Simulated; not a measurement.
CaC$_{2}$ in space group C2/c (No. 15; Ca on 4e, C on 8f) at seven volumes, plane-wave PAW r²SCAN, shape and atoms relaxed at each. One row is withheld.

```
V (Å³/atom)  P (GPa)  gap on the k-mesh (eV)
-----------  -------  ----------------------
14.630             ?                       ?
15.112          3.81                    2.05
15.594          1.77                    2.18
16.077          0.00                    2.31
16.559         -1.55                    2.44
17.041         -2.88                    2.56
17.523         -4.01                    2.70
```

Fit the shown pressures and predict the withheld one.

P = (3/2)B₀(x^(7/2) − x^(5/2))[1 + (3/4)(B′ − 4)(x − 1)] with x = (V₀/V)^(2/3). Least squares on the six rows gives V₀ = 16.074 Å³/atom, B₀ = 54.9 GPa, B′ = 3.82. At V = 14.630, x = 1.0648 and P = 6.18 GPa. The run itself gave 6.18 GPa.

Do the same for the gap.

A parabola in y = ln(V/V₀) gives E_g = 2.31 + (4.3)y + (2)y² eV; at y = -0.0941 that is 1.92 eV. The run gave 1.94 eV.

The first step of the workflow began from a Materials Project structure, measured or hypothetical; the Crystallography Open Database copy checked does not list it. COD files the formula under space group No. 2, which may be another polymorph or an older description of the same one. Whether it is the stable phase at ambient conditions was not checked. The r²SCAN relaxation kept the symmetry of its start; whether a distortion lowers the energy is not shown.

Potentials: the later of the program's two PAW sets.
